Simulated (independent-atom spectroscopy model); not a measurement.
Simulated: angle-resolved photoelectron peak ratio of a uniform film on a substrate, with effective attenuation lengths from TPP-2M inelastic mean free paths (nominal band gaps) corrected for elastic scattering by the single-scattering albedo, Dirac-Hartree-Slater cross sections, magic-angle geometry in the dipole approximation. Angles are from the surface normal. Film Al (2.61 g/cm³) on GaAs (5.32 g/cm³), photon energy 1253.6 eV, peaks Al 2s (film) and As 3p3/2 (substrate).

Attenuation lengths: 2.38 nm for the film peak in the film, 2.34 nm for the substrate peak in the film and 1.98 nm in the substrate.

Q: The model is R = R∞·[1 − exp(−d/(L_f cos θ))]/exp(−d/(L_s cos θ)), with L_f and L_s the lengths of the film and substrate peaks in the film, and R∞ = 0.8995 the ratio of the two bulk signals. How thick is the film?

| emission angle (°) | film/substrate ratio |
| --- | --- |
| 0 | 1.39 |
| 10 | 1.42 |
| 20 | 1.53 |
| 30 | 1.75 |
| 40 | 2.15 |
| 45 | 2.48 |
| 50 | 2.96 |
| 55 | 3.71 |

A: d = 2.2 nm. At normal emission 1 − exp(−d/L_f) = 0.603 and exp(−d/L_s) = 0.390, which gives R ≈ 1.39.
